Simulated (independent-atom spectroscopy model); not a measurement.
## Simulated characterisation of HfPt₃

Density 20.028 g/cm³ (from a cell in the Crystallography Open Database); formula mass 764 g/mol; mass fractions Hf 23.4 %, Pt 76.6 %.

**X-ray fluorescence.** Simulated primary fluorescence of a thick homogeneous sample (Sherman equation, xraylib cascade cross sections); no secondary enhancement or detector response. Only a fixed set of main lines is modelled (Kα, Kβ; from Sc Lℓ, Lη, Lα, Lβ1-4,6,15, Lγ1-3; from Gd Mα and Mβ, which are rough), and Siegbahn partners within 80 eV are merged at their weighted mean. Lines under 1 keV or 0.3 % are left out.

Conditions: 17.479 keV photons, incidence 30°, take-off 60° from the surface.

```tsv
energy (keV)	assignment	relative intensity	depth (μm)
1.645	Hf Mα1,2	0.62	0.25
2.050	Pt Mα1,2	2.8	0.25
2.127	Pt Mβ	1.3	0.23
6.960	Hf Lℓ	0.61	0.97
7.893	Hf Lα1,2	15.9	1.2
8.266	Pt Lℓ	4.7	1.2
8.905	Hf Lβ4	2.0	1.3
9.023	Hf Lβ1	11.8	1.4
9.163	Hf Lβ3	2.6	1.4
9.346	Hf Lβ2,15	3.4	1.4
9.362	Pt Lα2	11.2	1.4
9.443	Pt Lα1	100.0	1.4
9.975	Pt Lη	1.6	1.4
10.516	Hf Lγ1	2.3	1.4
10.840	Pt Lβ6	1.3	1.4
10.854	Pt Lβ4	5.9	1.4
10.866	Hf Lγ2,3	1.2	1.4
11.071	Pt Lβ1	64.1	1.4
11.235	Pt Lβ3	7.2	1.5
11.248	Pt Lβ2,15	20.9	1.5
12.942	Pt Lγ1	11.3	1.3
13.273	Pt Lγ2	1.4	1.3
13.361	Pt Lγ3	1.6	1.2
```

The depth is the 1/e sampling depth of each line in this geometry.

**X-ray optical constants.** Calculated from Henke scattering factors for independent atoms, n = 1 − δ + iβ; rough below about 100 eV and near edges. The attenuation length counts photoabsorption alone, and no critical angle is given where β exceeds 0.3 δ.

```tsv
hν (eV)	δ	β	attenuation length (μm)	critical angle (°)
91.84	9.143e-02	5.377e-02	0.0200	–
165	1.893e-02	1.470e-02	0.0407	–
183.3	1.460e-02	1.504e-02	0.0358	–
277	8.892e-03	1.159e-02	0.0307	–
1486.7	9.404e-04	2.686e-04	0.247	2.48
1530	8.744e-04	2.455e-04	0.263	2.40
9251.7	3.574e-05	2.749e-06	3.88	0.484
10100	2.980e-05	2.661e-06	3.67	0.442
11800	2.128e-05	3.306e-06	2.53	0.374
22162.9	6.747e-06	4.713e-07	9.44	0.210
```

The total electron density is 4.83 per Å³.

**Photoelectron survey.** Simulated survey. Each area is atoms × Dirac-Hartree-Slater cross section × dipole angular factor (unpolarised light) × TPP-2M mean free path, with flat transmission and tabulated elemental binding energies, so there are no chemical shifts. The TPP-2M gap parameter is set to 0, which shortens the paths if the solid is an insulator. Listed are full shells bound by more than 14 eV, with kinetic energy above 150 eV and area above 1 % of the strongest (a doublet is listed only if both partners pass the cuts on binding and kinetic energy, and then whole if its stronger partner passes 1 %); Auger lines and the 2s levels of N, O and F are left out, and shallow levels are bands in real solids.

Conditions: photon energy 1253.6 eV, 45° between source and analyser.

```
binding energy (eV)  assignment  relative intensity
               14.2    Hf 4f7/2                17.2
               15.9    Hf 4f5/2                13.5
               29.9    Hf 5p3/2                 2.0
               38.0    Hf 5p1/2                0.89
               51.7    Pt 5p3/2                 8.9
               65.3    Pt 5p1/2                 3.6
               71.2    Pt 4f7/2               100.0
               74.5    Pt 4f5/2                78.3
              101.7       Pt 5s                 3.6
              211.5    Hf 4d5/2                24.9
              220.0    Hf 4d3/2                17.1
              314.6    Pt 4d5/2                87.3
              331.6    Pt 4d3/2                59.5
              380.7    Hf 4p3/2                11.1
              438.2    Hf 4p1/2                 4.2
              519.4    Pt 4p3/2                35.3
              538.0       Hf 4s                 3.2
              609.1    Pt 4p1/2                11.1
              725.4       Pt 4s                 8.5
```

**Core-loss edges.** Simulated for a thin specimen: atoms × partial cross section (first Born approximation, Dirac-Hartree-Slater continuum), single scattering, no white lines or giant resonances. Listed are K, p, d and f edges from 35 to 3200 eV; where a pair is split by more than 0.35 of the window only the lower edge is given, and overlap of windows is ignored.

Conditions: 100 keV beam, collection semi-angle 50 mrad, window 100 eV.

| edge (eV) | assignment | relative intensity | cross section (b) |
| --- | --- | --- | --- |
| 38 | Hf O2 | 22.0 | 112000 |
| 52 | Pt O2,3 | 100.0 | 169000 |
| 71 | Pt N6,7 | 33.5 | 56800 |
| 212 | Hf N4,5 | 2.6 | 13400 |
| 315 | Pt N4,5 | 3.4 | 5740 |
| 381 | Hf N3 | 0.53 | 2680 |
| 519 | Pt N3 | 0.91 | 1540 |
| 1662 | Hf M5 | 0.15 | 753 |
| 2107 | Hf M3 | 0.031 | 157 |
| 2122 | Pt M5 | 0.20 | 339 |
| 2645 | Pt M3 | 0.049 | 83.8 |
